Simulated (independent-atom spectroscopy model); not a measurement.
## X-ray reflectivity of In₂O₃ / MgO / CaF₂ / Si

Calculated: specular X-ray reflectivity by Parratt recursion with Névot-Croce roughness and Henke factors; no beam divergence or background; θ is the grazing angle of incidence, not 2θ. Photon energy 6930.3 eV; layers from the top.

```tsv
layer	density (g/cm³)	thickness (nm)	roughness of its top (nm)
In₂O₃	6.71	7.83	0.8
MgO	3.07	1.68	0.23
CaF₂	2.94	53.2	0.52
Si	2.33	substrate	0.57
```

```csv
θ (°),log₁₀ R
0.07,-0.02
0.09,-0.02
0.11,-0.03
0.13,-0.03
0.15,-0.04
0.17,-0.04
0.19,-0.05
0.21,-0.06
0.23,-0.07
0.25,-0.08
0.27,-0.10
0.29,-0.14
0.31,-0.19
0.33,-0.27
0.35,-0.30
0.37,-0.37
0.39,-0.44
0.41,-0.48
0.43,-0.58
0.45,-0.67
0.47,-0.72
0.49,-0.83
0.51,-0.96
0.53,-1.03
0.55,-1.13
0.57,-1.29
0.59,-1.43
0.61,-1.52
0.63,-1.68
0.65,-1.91
0.67,-2.06
0.69,-2.18
0.71,-2.46
0.73,-2.79
0.75,-2.85
0.77,-2.98
0.79,-3.27
0.81,-3.07
0.83,-2.88
0.85,-2.91
```

The reflectivity stays below one half from 0.37° on. Away from its ends the grid shows 1 minimum deeper than 0.02 in log₁₀ R, and log₁₀ R is -2.9 at 0.85°.
